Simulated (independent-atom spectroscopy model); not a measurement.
Simulated: angle-resolved photoelectron peak ratio of a uniform film on a substrate, with effective attenuation lengths from TPP-2M inelastic mean free paths (nominal band gaps) corrected for elastic scattering by the single-scattering albedo, Dirac-Hartree-Slater cross sections, magic-angle geometry in the dipole approximation. Angles are from the surface normal. Film Ag (9.45 g/cm³) on SiC (3.21 g/cm³), photon energy 1486.7 eV, peaks Ag 3d5/2 (film) and C 1s (substrate).

Attenuation lengths: 1.33 nm for the film peak in the film, 1.41 nm for the substrate peak in the film and 2.32 nm in the substrate.

Q: The model is R = R∞·[1 − exp(−d/(L_f cos θ))]/exp(−d/(L_s cos θ)), with L_f and L_s the lengths of the film and substrate peaks in the film, and R∞ = 6.629 the ratio of the two bulk signals. How thick is the film?

| emission angle (°) | film/substrate ratio |
| --- | --- |
| 0 | 46.1 |
| 10 | 47.8 |
| 20 | 53.5 |
| 30 | 65.7 |
| 40 | 91.8 |
| 45 | 116 |
| 50 | 158 |
| 55 | 235 |

A: d = 2.9 nm. At normal emission 1 − exp(−d/L_f) = 0.888 and exp(−d/L_s) = 0.128, which gives R ≈ 46.1.
